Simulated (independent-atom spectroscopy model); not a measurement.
**Li₂CdCl₄: ion backscattering**

Material: Li₂CdCl₄, density 2.966 g/cm³ (from a DFT-relaxed cell). Simulated ion backscattering from a thin film (Rutherford cross sections with L'Ecuyer screening, mean atomic weights, no energy loss or resonances); ideal resolution, and atoms about as light as the ion give no peak.

Conditions: 2 MeV ⁴He ions, scattering angle 160°.

```tsv
energy (keV)	assignment	relative intensity	kinematic factor	cross section (b/sr)
155	Li	0.37	0.0773	0.00575
1288	Cl	49.4	0.6441	0.388
1742	Cd	100.0	0.8709	3.14
```
